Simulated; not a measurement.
Is this MgCd3Se4 stable against decomposition?

Theory: DFT PBE, scalar-relativistic, plane waves, PAW. Settings: cutoff 420 eV, Γ-centred meshes spaced at most about 0.3 Å⁻¹ (2π included), Gaussian smearing. No spin polarisation.

Energies over the elements count from the elements' standard structures at the same level, with no fitted energy shifts.

All energies are static (0 K, no zero-point motion). The reference form of Se is held partly by dispersion forces, which this level lacks.

The competitors are the elements and 15 reference phases of this chemical system (from databases or known types, among them CdSe, CdSe2, Mg15Cd, Mg2Cd, Mg3Cd, Mg5Cd, Mg5Se, Mg7Cd), relaxed at the same level; other known phases may be missing.

The candidate was reached from: Mg and Cd ordered on zinc blende sites.

```cif
data_structure
_symmetry_space_group_name_H-M 'P 1'
_symmetry_Int_Tables_number 1
_cell_length_a 6.1428
_cell_length_b 6.1428
_cell_length_c 6.1428
_cell_angle_alpha 90.000
_cell_angle_beta 90.000
_cell_angle_gamma 90.000
_cell_volume 231.79
loop_
_atom_site_label
_atom_site_type_symbol
_atom_site_fract_x
_atom_site_fract_y
_atom_site_fract_z
_atom_site_occupancy
Mg1 Mg 0.00000 0.00000 0.00000 1
Cd1 Cd 0.00000 0.50000 0.50000 1
Cd2 Cd 0.50000 0.00000 0.50000 1
Cd3 Cd 0.50000 0.50000 0.00000 1
Se1 Se 0.75532 0.75532 0.24468 1
Se2 Se 0.75532 0.24468 0.75532 1
Se3 Se 0.24468 0.75532 0.75532 1
Se4 Se 0.24468 0.24468 0.24468 1
```

**Question.** Where does it stand against these competitors?

**Answer.** Too close to call. Its formation energy is -0.786 eV/atom. The lowest competing mixture at this composition is this:

```
phase       space group             source  share of atoms  ΔE_f (eV/atom)
 CdSe   F-43m (No. 216)  Materials Project          0.7500          -0.633
 MgSe  P6_3mc (No. 186)  Materials Project          0.2500          -1.261
```

The mixture lies at -0.790 eV/atom, and the candidate lies level with it within the noise. The candidate matches no cell in the subsets of the Crystallography Open Database and the Materials Project at hand.
